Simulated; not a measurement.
## How far is this Hg2HBr from the hull?

Theory: DFT PBE, scalar-relativistic, plane waves, PAW. Settings: cutoff 420 eV, Γ-centred meshes spaced at most about 0.3 Å⁻¹, and about 0.25 Å⁻¹ or finer for metals (2π included), Gaussian smearing. No spin polarisation.

The zero of energy is the elements' standard structures at the same level (H₂ as a molecule); no fitted shifts are applied. The references include crystalline Br and crystalline Hg.

All energies are static (0 K, no zero-point motion). Weakly bound directions are ill-defined at this level, which has no dispersion term (HgBr I4/mmm). Spin–orbit coupling, which can matter for Hg, is left out. The reference form of Br is held partly by dispersion forces, which this level lacks. With hydrogen, zero-point motion can shift formation energies by some tens of meV/atom.

The competitors are the elements and 3 reference phases of this chemical system (from databases or known types: HBr, HgBr, HgBr2), relaxed at the same level; other known phases may be missing.

The candidate was reached from: KAgO2 type (Pmmm).

```
Hg H Br
1.0
     3.58280    0.00000    0.00000
     0.00000    3.72642    0.00000
     0.00000    0.00000    7.16239
Hg H Br
2 1 1
Direct
  0.00000 0.50000 0.81173
  0.00000 0.50000 0.18827
  0.50000 0.00000 0.00000
  0.00000 0.00000 0.50000
```

**Question.** Into what would it decompose?

**Answer.** Its formation energy is 0.391 eV/atom. The lowest competing mixture at this composition is this:

```csv
phase,space group,source,share of atoms,ΔE_f (eV/atom)
Hg,-,element,0.2500,-0.0188
H₂ gas,-,element,0.2500,0.000
HgBr,I4/mmm (No. 139),Materials Project,0.5000,-0.439
```

The lowest database cell of Hg (-0.0188) lies slightly below the reference, hence the non-zero entry.

The mixture lies at -0.224 eV/atom, and the candidate lies 0.61 eV/atom above it (0.62 eV/atom from unrounded values). The candidate matches no cell in the subsets of the Crystallography Open Database and the Materials Project at hand. Such a cell could exist only far from equilibrium.
